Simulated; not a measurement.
Problem. Name crystals whose computed values (r²SCAN in a plane-wave PAW code) fall in these windows: B₀ by P(V) fit (GPa) 38 to 51; G_Hill (GPa) 45 to 58.

Solution. 

```json
[
 {"crystal": "B2O3, P3_121 (B on 6c, O on 6c, O on 3a)", "B₀ by P(V) fit (GPa)": "42.5", "G_Hill (GPa)": "50.3"}
]
```
Others may fit too.

Standing as an ambient phase not checked: B2O3, P3_121 (B on 6c, O on 6c, O on 3a). The cell was relaxed under the symmetry of its start.

Potentials: the later of the program's two PAW sets.
